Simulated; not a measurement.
MoN (NiAs type, space group No. 194) is relaxed with plane-wave PAW LDA. What lattice parameters of the conventional cell result?

a = 2.815 Å, c = 5.607 Å.

Is it a metal or does it have a gap at this level?

No gap at this level.

Space group P6_3/mmc (NiAs type). The workflow started from a Materials Project entry (that database holds measured and hypothetical structures alike); the Crystallography Open Database copy checked does not list it. COD files the formula under space group No. 186, so this cell is another polymorph or a model. Its standing as an ambient phase is unchecked. The cell was relaxed with LDA under the symmetry of its start; of distortions, only those at the zone centre were tested. No spin polarisation was allowed. Spin–orbit coupling is left out wherever it is not named.

Potentials: the earlier of the program's two PAW sets. The files were generated under PBE; for other functionals the program regenerates the frozen cores, and for LDA and PBEsol the local potential too.
